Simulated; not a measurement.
Consider the following.

Relaxed MgSe (rock salt):

```
CELL_PARAMETERS angstrom
      0.00000     2.75415     2.75415
      2.75415     0.00000     2.75415
      2.75415     2.75415     0.00000
ATOMIC_POSITIONS crystal
  Se 0.00000 0.00000 0.00000
  Mg 0.50000 0.50000 0.50000
```

In each cell atom 2 (Mg, nearest neighbour Se at 2.754 Å; its periodic images, 3.9 Å or more away, move with it) moves by s·(-1.000, 0.000, 0.000) (towards the nearest neighbour), the rest being held.

Level of theory: PBE (plane waves to 420 eV, PAW, scalar-relativistic). k mesh 8×8×8 (Γ-centred), Fermi-Dirac smearing 0.05 eV. E stands for the smeared free energy. Left out: 2 of 11 points, with atoms too close for the PAW data. MgSe was relaxed with its symmetry unable to fall. The PAW data are the program's earlier set. ΔE is measured from the undisplaced structure.

The scan covers s from -0.664 to 0.664 Å in 9 points.

Problem. Is the energy the same for equal positive and negative displacements?

Solution. Even: the same for both signs. With its periodic images moving along, the atom's site symmetry in this cell is m-3m.

Problem. What force acts on the atom along the line at s = -0.664 Å?

Solution. 5.80 eV/Å.

Problem. What is the energy change at s = 0.664 Å?

Solution. 1151 meV/cell.

(A displaced cell: forces are minus the slopes of the energy, force constants its curvatures, and phonons follow from these.)
